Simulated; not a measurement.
Relaxed-ion elastic tensor of InMo₂C in space group P6_3/mmc (No. 194; In on 2d, Mo on 4f, C on 2a) in GPa (Voigt order), PBEsol (plane waves, PAW); density 9.22 g/cm³, 14.35 Å³ per atom.

```
 293   103   141   0.0   0.0   0.0
 103   293   141   0.0   0.0   0.0
 141   141   316   0.0   0.0   0.0
 0.0   0.0   0.0  94.8   0.0   0.0
 0.0   0.0   0.0   0.0  94.8   0.0
 0.0   0.0   0.0   0.0   0.0  95.0
```

### Question
Is the crystal mechanically stable?

### Answer
Yes: the smallest eigenvalue of C is 94.8 GPa.

### Question
Work out the Voigt, Reuss and Hill averages.

### Answer
K_V = 186, K_R = 184, K_H = 185; G_V = 91.4, G_R = 90.6, G_H = 91.0 GPa.

### Question
Give Young's modulus, Poisson's ratio, Pugh's ratio and the universal anisotropy index.

### Answer
E = 9KG/(3K + G) = 235 GPa; ν = 0.29; K/G = 2.03 (ductile by the Pugh limit of 1.75); A_U = 5G_V/G_R + K_V/K_R − 6 = 0.05.

### Question
Estimate the sound speeds and the Debye temperature.

### Answer
v_l = √((K + 4G/3)/ρ) = 5760 m/s, v_t = √(G/ρ) = 3140 m/s, mean 3500 m/s; Θ = (h/k)(3n/4πV)^(1/3) v_m = 429 K.

### Question
Solve the Christoffel equation for the three sound speeds along x, y, z.

### Answer
Eigenvalues of C_ijkl n_j n_l equal ρv². In km/s, slowest first: x 3.21, 3.21, 5.64; y 3.21, 3.21, 5.64; z 3.21, 3.21, 5.85.

### Question
How much does each axis shrink under pressure?

### Answer
Linear compressibilities β_i = Σ_j S_ij (j = 1 to 3): x 2.0, y 2.0, z 1.3 per TPa.

The start of the workflow was typed in or built on a structure type; neither database checked (COD, Materials Project) lists it. Its standing as an ambient phase is unchecked. Symmetry was held in the PBEsol relaxation; whether a distortion lowers the energy is not shown. No spin polarisation was allowed. As this level gives no gap, shear constants depend on the k-mesh and smearing (Fermi–Dirac, 0.1 eV here).

Potentials: the earlier of the program's two PAW sets. The files were generated under PBE; for other functionals the program regenerates the frozen cores, and for LDA and PBEsol the local potential too.
